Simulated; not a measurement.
Be: stiffness from a series of strains

```xyz
4
Lattice="3.7468 0.0000 0.0000 0.0000 3.7468 0.0000 0.0000 0.0000 2.2813" Properties=species:S:1:pos:R:3 pbc="T T T"
Be    1.1143    1.1143    0.0000
Be    2.6325    2.6325    0.0000
Be    0.7591    2.9877    1.1406
Be    2.9877    0.7591    1.1406
```

Atom numbers follow the list: Be1, Be2, Be3, Be4.

Structure from Materials Project entry mp-1008501 (possibly hypothetical), not relaxed further.

Theory: DFT, PBEsol, all-electron LAPW, scalar-relativistic.

Settings: a Γ-centred 9×9×14 k mesh, Fermi–Dirac smearing of 0.05 eV, basis error target 1 meV/atom, no spin polarisation.

The strain is applied along the Cartesian axes of the cell as listed (γ is the engineering shear, twice εxy = εyz = εzx). Fractional coordinates are held (clamped ions).

σ is the change of stress from the unstrained cell, whose pressure is -1.19 GPa (positive in compression); in σ tension is positive, so slopes are stress–strain coefficients at that pressure. In a metal the k mesh adds noise.

Only quantities that a quadratic follows smoothly over the whole series are listed; rougher ones are left out.

```csv
γ,σxy (GPa),σyz (GPa)
-0.0300,-3.73,-4.92
-0.0200,-2.57,-3.30
0.0000,0.00,0.00
0.0100,1.36,1.68
0.0200,2.70,3.42
0.0300,4.01,5.19
```

Q: Fit the series and read off the stiffness at zero strain.

A: Least-squares fits y = p0 + p1 x + p2 x² to the rows give σxy (GPa): p1 = 130, p2 = 130; σyz (GPa): p1 = 168, p2 = 160.

Q: One run, at γ = -0.0100, is withheld. Predict its row.

A: The fits give -1.27, -1.67; the run gave -1.33, -1.65.

Time and hardware: 7 timed runs behind this (inputs of 4 atoms) needed 10 to 21 s of wall time each (median 20 s), on one thread of Arm Neoverse V1 or Intel Xeon Platinum 8488C (Sapphire Rapids). Launch command: `dft run input.yaml --threads 1 --pin off --max-ram 6144MiB --backend cpu --events-out ev --progress --plain --runs-dir out`. The hosts were shared with other jobs. The program was a development build.
